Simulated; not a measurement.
CrGe2N4:
```yaml
crystal:
  lattice:
    - [2.96399, 0.00000, 0.00000]
    - [-1.48200, 2.56689, 0.00000]
    - [0.00000, 0.00000, 41.00000]
  atoms:
    - { symbol: N, position: [0.33333, 0.66667, 0.41083] }
    - { symbol: Ge, position: [0.66667, 0.33333, 0.42682] }
    - { symbol: N, position: [0.66667, 0.33333, 0.47261] }
    - { symbol: Cr, position: [0.00000, 0.00000, 0.50000] }
    - { symbol: N, position: [0.66667, 0.33333, 0.52739] }
    - { symbol: Ge, position: [0.66667, 0.33333, 0.57318] }
    - { symbol: N, position: [0.33333, 0.66667, 0.58917] }
```
Free-standing layer in the xy plane with vacuum along z and no interaction between images.

Relaxed with PBE.

Task: Decompose the optical modes at Γ and say which are infrared and Raman allowed.

Result: Point group -6m2: 3A1' + 3A2'' + 3E' + 3E''. Infrared: A2'', E'. Raman: A1', E', E''.

Task: Assign frequencies (DFPT, plane-wave PAW PBE).

Result: E'' 67, E' 128, A1' 190, A2'' 340, E'' 419, E' 524, A1' 537, A2'' 540, E'' 725, E' 725, A2'' 832, A1' 884 cm⁻¹.

Space group P-6m2 (MA2Z4 (prismatic core, outer Z over the empty site)-type). The layer was typed in or built on a layer type; whether it exists free-standing was not checked. Symmetry was held in the PBE relaxation; whether a distortion lowers the energy is not shown. The workflow began spin-polarised and lost its moments. The cell computed holds one magnetic atom, so no antiferromagnetic order was within reach.

Potentials: the later of the program's two PAW sets.
